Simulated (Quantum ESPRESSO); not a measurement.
Na₂AlBH₈, space group P-4 (No. 81):

```
CELL_PARAMETERS angstrom
      4.79950     0.00000     0.00000
      0.00000     4.79950     0.00000
      0.00000     0.00000     6.18115
ATOMIC_POSITIONS crystal
  Na 0.50000 0.50000 0.50000
  Na 0.00000 0.00000 0.00000
  Al 0.50000 0.50000 0.00000
  B  0.00000 0.00000 0.50000
  H  0.31571 0.69894 0.84362
  H  0.69894 0.68429 0.15638
  H  0.68429 0.30106 0.84362
  H  0.30106 0.31571 0.15638
  H  0.85343 0.84946 0.61538
  H  0.15054 0.85343 0.38462
  H  0.14657 0.15054 0.61538
  H  0.84946 0.14657 0.38462
```
The cell was made here from a computed Materials Project entry: one of 2 B replaced by Al, cell and atoms relaxed (PBE without dispersion, pw.x of a modified build of Quantum ESPRESSO, symmetry kept). The parent is NaBH4 in P4₂/nmc; whether this form has been observed was not checked. The swapped cell is a model, not a known phase. Stability against distortions was not tested.

```csv
site,Wyckoff letter,site symmetry
Na1,d,-4
Na2,a,-4
Al,c,-4
B,b,-4
H1,h,1
H2,h,1
```

Cores are frozen. Against all-electron runs on small test molecules, this scheme's |Vzz| missed by −7 % on Al, −3 to +1 % on H. Na had no test against all-electron runs.

**Question.** Where does symmetry force the field gradient to vanish or to be axial, and what does PBE PAW (JTH datasets; density from pw.x of Quantum ESPRESSO, gradients reconstructed from it by a script) give?

**Answer.** 
```csv
site,by symmetry,Vzz (a.u.),η_Q
Na1,"axial, η = 0 (an axis of order 3 or more)",-0.033,0.00
Na2,"axial, η = 0 (an axis of order 3 or more)",-0.023,0.00
Al,"axial, η = 0 (an axis of order 3 or more)",-0.052,0.00
B,"axial, η = 0 (an axis of order 3 or more)",under 0.02,–
H1,η is free,0.089,0.26
H2,η is free,0.180,0.09
```
